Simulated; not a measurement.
In plane-wave PAW r²SCAN, WSe₂ in the CdI2 type structure (P-3m1) relaxes to a = 3.331 Å, c = 6.820 Å. W has 6 nearest neighbours from 2.55 Å (octahedral); Se has 3 nearest neighbours from 2.55 Å (trigonal pyramidal). Against the elements it lies at -330 meV/atom, with no fitted shifts.

Electronic character: metallic (no gap).

The cell is a constructed one: a structure type filled with these elements; the Crystallography Open Database copy checked does not list it. It is not the phase usual at ambient conditions (space group No. 194). The cell was relaxed with r²SCAN under the symmetry of its start; its stability against distortions is not shown here. The run is not spin-polarised. A crystal of weakly bound layers computed without a dispersion correction: the cell and the soft elastic constants depend strongly on that. The references are the lowest solids computed at this level, not always the standard phases. Spin–orbit coupling is left out wherever it is not named.

Potentials: the later of the program's two PAW sets.
